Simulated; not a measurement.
CdS:
```yaml
crystal:
  lattice:
    - [4.16962, 0.00000, 0.00000]
    - [-2.08481, 3.61100, 0.00000]
    - [0.00000, 0.00000, 6.77625]
  atoms:
    - { symbol: Cd, position: [0.66667, 0.33333, 0.00098] }
    - { symbol: Cd, position: [0.33333, 0.66667, 0.50098] }
    - { symbol: S, position: [0.66667, 0.33333, 0.62422] }
    - { symbol: S, position: [0.33333, 0.66667, 0.12422] }
```

Relaxed with HSE06. Special points in fractions of this cell's reciprocal vectors: Γ (0.000, 0.000, 0.000); M (0.500, 0.000, 0.000); K (0.333, 0.333, 0.000); A (0.000, 0.000, 0.500); L (0.500, 0.000, 0.500); H (0.333, 0.333, 0.500).

**Question.** List the band energies nearest the valence-band maximum at these points for DFT-HSE06 with PAW potentials.

**Answer.** In eV from the valence-band maximum; about four levels below and three above (degenerate sets whole), none deeper than 8.9 eV; points with the same levels are listed once.

```tsv
k	below	above
Γ	-0.78 -0.78 -0.04 0.00 0.00	2.18 3.84 7.63 7.63
M	-2.70 -1.92 -1.31 -0.77	4.80 4.92 6.10
K	-3.17 -1.89 -1.89 -1.69	5.63 6.30 6.30
A	-0.40 -0.40 -0.40 -0.40	3.87 3.87 7.28 7.28
L	-1.38 -1.38 -1.35 -1.35	4.51 4.51 6.47 6.47
H	-2.49 -2.49 -1.14 -1.14	5.50 5.50 7.12 7.12
```

Space group P6_3mc (wurtzite). Symmetry was held in the HSE06 relaxation. The hybrid was solved on a coarse mesh, the path and, where they were found, the r²SCAN edge points; its band edges are the extreme levels among these. Scalar-relativistic: spin–orbit coupling is off unless named, which matters more the heavier the elements.

Potentials: the later of the program's two PAW sets.
